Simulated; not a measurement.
Relaxed Mg$_{2}$Si (antifluorite type, space group Fm-3m):

```xyz
3
Lattice="0.0000 3.1824 3.1824 3.1824 0.0000 3.1824 3.1824 3.1824 0.0000" Properties=species:S:1:pos:R:3 pbc="T T T"
Si     0.0000     0.0000     0.0000
Mg     1.5912     1.5912     1.5912
Mg     4.7736     4.7736     4.7736
```

In this cell atom 1 (Si, nearest neighbour Mg at 2.756 Å; its periodic images, 4.5 Å or more away, move with it) is moved by s towards the nearest neighbour, unit vector (0.577, 0.577, -0.577); all other atoms and the cell stay fixed.

Level of theory: PBE (plane waves to 420 eV, PAW, scalar-relativistic). k mesh 7×7×7 (Γ-centred), Fermi-Dirac smearing 0.05 eV. F∥ is the force on the atom along that direction. Mg2Si was relaxed with its symmetry unable to fall.

```
s (Å)   F∥ (eV/Å)
------  ---------
-0.280      1.562
-0.224      1.190
-0.168      0.858
-0.112      0.556
-0.056      0.273
0.000       0.000
0.056      -0.273
0.112      -0.556
0.168      -0.858
0.224      -1.190
0.280      -1.562
```

Problem. What is the force constant k = d²E/ds² of this move at s = 0?

Solution. 4.85 eV/Å². The forces along the line at the two nearest points give (0.273 − (-0.273)) / (2·0.056) = 4.88 eV/Å²; the next pair corrects for the finite step.

(A displaced cell: forces are minus the slopes of the energy, force constants its curvatures, and phonons follow from these.)
